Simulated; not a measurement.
Given:

TiN:
```
TiN
1.0
    0.00000     2.12332     2.12332
    2.12332     0.00000     2.12332
    2.12332     2.12332     0.00000
Ti N
1 1
Direct
  0.00000   0.00000   0.00000
  0.50000   0.50000   0.50000
```

This is the PBE-relaxed structure.

Q: All from the unnamed program at the PBE level (PAW), unless another level is named. Predict the electronic character.

A: metallic (no gap).

Q: Next, the formation energy from the elements (no fitted shifts)?

A: -1.70 eV/atom.

Q: Next, the density of states at the Fermi level?

A: 0.42 states/eV per atom (mean over ±0.08 eV).

Space group Fm-3m (rock salt). The cell was relaxed with PBE under the symmetry of its start. No spin polarisation was allowed. With an odd number of electrons in the cell and no spin polarisation, the count alone makes it a metal. The references are the lowest solids computed at this level, not always the standard phases (solids in place of the gases).

Potentials: the later of the program's two PAW sets.
